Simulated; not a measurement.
AgSbTe₂ in space group R-3m (No. 166; Ag on 3b, Sb on 3a, Te on 6c) under volume change, PBE in a plane-wave PAW code, shape and atoms relaxed at each volume.

| V (Å³/atom) | E − E(relaxed) (meV/atom) | P (GPa) |
|---|---|---|
| 26.069 | ? | ? |
| 26.928 | ? | ? |
| 27.788 | 4.2 | 1.62 |
| 28.647 | 0.0 | 0.00 |
| 29.507 | 3.6 | -1.31 |
| 30.366 | 13.6 | -2.39 |
| 31.226 | 28.9 | -3.30 |

What belongs in the gaps?


- 26.069, E − E(relaxed) (meV/atom): 43.4
- 26.069, P (GPa): 5.95
- 26.928, E − E(relaxed) (meV/atom): 18.0
- 26.928, P (GPa): 3.59

What does a third-order Birch–Murnaghan fit give for V₀, B₀ and B′?

V₀ = 28.66 Å³/atom, B₀ = 48.5 GPa, B′ = 5.5.

The first step of the workflow began from a Materials Project structure, measured or hypothetical; the Crystallography Open Database files this formula in space group No. 166, but the cells were not matched. Its standing as an ambient phase is unchecked. The PBE relaxation kept the symmetry of its start; whether a distortion lowers the energy is not shown. The run is not spin-polarised. Spin–orbit coupling is left out wherever it is not named.

Potentials: the later of the program's two PAW sets.
